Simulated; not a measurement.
Cu3Au (Cu3Au type), relaxed with LDA (plane waves, PAW): a = b = c = 3.671 Å, α = β = γ = 90.00°.

ΔH_f (eV/atom): -0.04
B₀ by P(V) fit (GPa): 190

**Question.** The same phase is relaxed and computed with PBE in the same code. What are the cell and these values now?

**Answer.** a = 3.780 Å, b = 3.780 Å, c = 3.780 Å, α = 90.00°, β = 90.00°, γ = 90.00°.

* **ΔH_f (eV/atom)**: -0.04
* **B₀ by P(V) fit (GPa)**: 141

All cells were relaxed under the symmetry of their starts (and spin orders); stability against distortions was not tested throughout. Named crystals with no word on spin ran without spin polarisation. Spin–orbit coupling is left out wherever it is not named.

Potentials: the earlier of the program's two PAW sets. The files were generated under PBE; for other functionals the program regenerates the frozen cores, and for LDA and PBEsol the local potential too.

The program is a plane-wave DFT code.

Formation energies count from the lowest solids of the elements computed at the same level, not from gases.
